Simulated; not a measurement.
Given:

SiMo:
```
CELL_PARAMETERS angstrom
      3.01982     0.00000     0.00000
      0.00000     3.01982     0.00000
      0.00000     0.00000     3.01982
ATOMIC_POSITIONS crystal
  Mo 0.00000 0.00000 0.00000
  Si 0.50000 0.50000 0.50000
```

This is the PBEsol-relaxed structure.

Q: All from PBEsol in a plane-wave PAW code, unless another level is named. Estimate the electronic character.

A: metallic (no gap).

Q: What about the density of states at the Fermi level?

A: 1.4 states/eV per atom (mean over ±0.08 eV).

Q: Predict the formation energy from the elements (no fitted shifts).

A: -0.18 eV/atom.

Q: Next, the gap with spin–orbit coupling?

A: none (metallic).

Space group Pm-3m (CsCl type). A made-up cell: these elements were put on the sites of a structure type; neither database checked (COD, Materials Project) lists it. Whether it is the stable phase at ambient conditions was not checked. Symmetry was held in the PBEsol relaxation; whether a distortion lowers the energy is not shown. No spin polarisation was allowed. The references are the lowest solids computed at this level, not always the standard phases. Spin–orbit coupling is left out wherever it is not named.

Potentials: the earlier of the program's two PAW sets. The files were generated under PBE; for other functionals the program regenerates the frozen cores, and for LDA and PBEsol the local potential too.
